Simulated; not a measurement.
# In$_{5}$B$_{3}$: course of a relaxation

Computed with an electronic-structure code, DFT PBE, scalar-relativistic, plane waves, PAW. Settings: 420 eV cutoff, 8×8×8 k-mesh, Gaussian smearing of 0.10 eV, no spin polarisation.

What was changed: 3 of 8 In sites taken by B, cell and atoms relaxed.

Command:

```bash
dft run input.yaml --threads 1 --pin off --max-ram 2560MiB --backend cpu --events-out ev --progress --plain --runs-dir out
```

Input:

```yaml
crystal:
  lattice:
    - [-3.2523305339, -3.2523305339, 3.2523305339]
    - [-3.2523305339, 3.2523305339, -3.2523305339]
    - [3.2523305339, -3.2523305339, -3.2523305339]
  atoms:
    - { symbol: In, position: [0.5, 0.5, 0.5] }
    - { symbol: B, position: [0.0, 0.5, 0.5] }
    - { symbol: B, position: [0.5, 0.0, 0.5] }
    - { symbol: B, position: [0.0, 0.0, 0.5] }
    - { symbol: In, position: [0.5, 0.5, 0.0] }
    - { symbol: In, position: [0.0, 0.5, 0.0] }
    - { symbol: In, position: [0.5, 0.0, 0.0] }
    - { symbol: In, position: [0.0, 0.0, 0.0] }
basis:
  ecutwfc: 420
kpoints:
  mp_grid: { grid: [8, 8, 8] }
hamiltonian:
  xc: pbe
scf:
  occupations: { method: gaussian, width: 0.1 }
output:
  forces: true
  stress: true
  eigenvalues: true
relax:
  adjacent_minimum: "off"
  f_tol: 0.015
  max_steps: 60
  cell: { stress_tol: 0.15 }
```

F is the free energy. Steps run on the plane waves of an earlier cell, but the last one, and at times one on the way, on a freshly chosen basis, so a repeated geometry can differ a little in energy.

At step 7 the energy rises: a step can overshoot before the optimiser corrects it.

Steps:

```csv
step,F − F(1) (eV),largest force component (eV/Å),V (Å³/atom),P (GPa)
1,0.0000,0.000,17.201,12.83
2,-0.8541,0.000,19.222,3.07
3,-1.1122,0.000,20.003,0.43
4,-1.4253,0.000,20.347,-1.28
5,-1.6642,0.000,20.051,-1.07
6,-1.8383,0.000,19.510,-0.31
7,-1.8054,0.000,19.022,0.80
8,-1.8593,0.000,19.383,-0.18
9,-1.8579,0.000,19.220,0.52
10,-1.8597,0.000,19.344,-0.02
11,-1.9448,0.000,19.344,0.82
12,-1.9591,0.000,19.470,0.41
13,-1.9649,0.000,19.582,0.07
14,-1.9656,0.000,19.604,0.01
15,-1.9667,0.000,19.604,0.01
```

Relaxed structure:

```xyz
8
Lattice="-3.9867 -3.6856 3.6856 -3.9867 3.6856 -3.6856 3.9867 -2.6684 -2.6684" Properties=species:S:1:pos:R:3 pbc="T T T"
In   -1.9933   -1.3342   -1.3342
B     0.0000    0.5086   -3.1770
B     0.0000   -3.1770    0.5086
B     1.9933   -1.3342   -1.3342
In   -3.9867    0.0000    0.0000
In   -1.9933    1.8428   -1.8428
In   -1.9933   -1.8428    1.8428
In    0.0000    0.0000    0.0000
```

The structure is orthorhombic, space group Fmmm (No. 69). Conventional cell: a = 7.547 Å, b = 7.973 Å, c = 10.425 Å, α = 90.00°, β = 90.00°, γ = 90.00°. In (site symmetry mmm) is surrounded by 4 In at 2.74 Å. B (site symmetry 2/m) is surrounded by 4 In at 2.74 Å. Around B (site symmetry mmm) lie 4 In at 2.74 Å. Around In (site symmetry 2/m) lie 2 In at 2.74 Å and 2 B at 2.74 Å. In (site symmetry 2/m) is surrounded by 4 B at 2.74 Å.

The run converged. Time: 12 min on 1 thread of Intel(R) Xeon(R) Platinum 8259CL CPU @ 2.50GHz (Skylake/Cascade Lake), on a shared host, peak memory 0.78 GiB.